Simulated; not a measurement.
NaTaO3 (cubic perovskite)

```yaml
crystal:
  lattice:
    - [7.82976, 0.00000, 0.00000]
    - [3.91488, 3.91488, 0.00000]
    - [3.91488, 0.00000, 3.91488]
  atoms:
    - { symbol: Na, position: [0.00000, 0.00000, 0.00000] }
    - { symbol: Na, position: [0.50000, 0.00000, 0.00000] }
    - { symbol: Ta, position: [0.75000, 0.50000, 0.50000] }
    - { symbol: Ta, position: [0.25000, 0.50000, 0.50000] }
    - { symbol: O, position: [0.00000, 0.00000, 0.50000] }
    - { symbol: O, position: [0.50000, 0.00000, 0.50000] }
    - { symbol: O, position: [0.50000, 0.50000, 0.50000] }
    - { symbol: O, position: [0.00000, 0.50000, 0.50000] }
    - { symbol: O, position: [0.00000, 0.50000, 0.00000] }
    - { symbol: O, position: [0.50000, 0.50000, 0.00000] }
```

The atoms are displaced by Q × the pattern below (from a DFPT mode at R = (0.5, 0.5, 0.5), largest move 1; Q in Å), at fixed cell. It is one choice among 3 degenerate patterns. (q is in reciprocal vectors of the primitive cell; the cell shown is doubled to hold the pattern.)

```
atom      x       y       z
----  -----  ------  ------
O5    0.000   0.000   1.000
O6    0.000   0.000  -1.000
O9    0.000  -1.000   0.000
O10   0.000   1.000   0.000
```

Atoms not listed stay in place.

All values below come from LDA (plane waves to 420 eV, PAW, scalar-relativistic). k mesh 9×9×9 (Γ-centred), Fermi-Dirac smearing 0.05 eV. The energy includes the smearing's −TS. NaTaO3 is run without spin polarisation. NaTaO3 was relaxed with its symmetry unable to fall. Spin-orbit coupling is left out, though Ta is heavy. ΔE is measured from the undisplaced structure.

```tsv
Q (Å)	ΔE (meV/cell)
-0.660	773
-0.550	205
-0.440	-58
-0.330	-123
-0.220	withheld
-0.110	-26
0.000	0
0.110	-26
0.220	withheld
0.330	-123
0.440	-58
0.550	205
0.660	773
```

Task: Fit an even polynomial form (powers 2, 4, 6) to the given rows and predict ΔE at Q = -0.220.

Result: Least squares on the 11 given rows: ΔE = (-2248)·Q² + (10680)·Q⁴ + (-3327)·Q⁶, in meV/cell with Q in Å; root-mean-square residual 0.6 meV/cell. At -0.220 the fit gives -84 meV/cell; the calculation gives -86 meV/cell, so the interpolation is off by 2 (+2.3 %). The quadratic term alone would give -109 meV/cell: it is negative, as the undisplaced cell is unstable along this move.

(A displaced cell: forces are minus the slopes of the energy, force constants its curvatures, and phonons follow from these.)
